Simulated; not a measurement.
P:
```
P
1.0
    0.00000     1.90811     1.90811
    1.90811     0.00000     1.90811
    1.90811     1.90811     0.00000
P
1
Direct
  0.00000   0.00000   0.00000
```

This is the LDA-relaxed structure.

All from LDA in a plane-wave PAW code, unless another level is named. Estimate the bulk modulus (Birch–Murnaghan fit).

108 GPa.

Next, the elastic constants (relaxed ions, GPa)?

C11 = 42.9, C12 = 136, C44 = -25.9.

Space group Fm-3m (fcc (Cu type)). The start of the workflow was typed in or built on a structure type; neither database checked (COD, Materials Project) lists it. It is not the phase usual at ambient conditions (space group No. 64). The cell was relaxed with LDA under the symmetry of its start. At this level the phase is mechanically unstable. As this level gives no gap, shear constants depend on the k-mesh and smearing (Fermi–Dirac, 0.1 eV here).

Potentials: the earlier of the program's two PAW sets. The files were generated under PBE; for other functionals the program regenerates the frozen cores, and for LDA and PBEsol the local potential too.
